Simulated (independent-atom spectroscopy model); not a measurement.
## X-ray reflectivity of Si₃N₄ / SiC

Calculated: specular X-ray reflectivity by Parratt recursion with Névot-Croce roughness and Henke factors; no beam divergence or background; θ is the grazing angle of incidence, not 2θ. Photon energy 6930.3 eV; layers from the top.

| layer | density (g/cm³) | thickness (nm) | roughness of its top (nm) |
| --- | --- | --- | --- |
| Si₃N₄ | 3.12 | 11.7 | 0.81 |
| SiC | 3.21 | substrate | 0.24 |

(θ (°), log₁₀ R): (0.100, -0.01), (0.150, -0.01), (0.200, -0.02), (0.250, -0.03), (0.300, -0.12), (0.350, -1.06), (0.400, -1.47), (0.450, -1.74), (0.500, -1.97), (0.550, -2.19), (0.600, -2.41), (0.650, -2.62), (0.700, -2.81), (0.750, -2.98), (0.800, -3.12), (0.850, -3.24), (0.900, -3.36), (0.950, -3.49), (1.000, -3.65), (1.050, -3.81), (1.100, -3.97), (1.150, -4.11), (1.200, -4.22), (1.250, -4.31), (1.300, -4.40), (1.350, -4.50), (1.400, -4.63), (1.450, -4.79), (1.500, -4.97), (1.550, -5.13), (1.600, -5.25), (1.650, -5.33), (1.700, -5.39), (1.750, -5.46), (1.800, -5.57), (1.850, -5.73), (1.900, -5.93), (1.950, -6.16), (2.000, -6.35), (2.050, -6.44)

The reflectivity stays below one half from 0.35° on. Away from its ends the grid shows no minima deeper than 0.02 in log₁₀ R, and log₁₀ R is -6.4 at 2.05°.
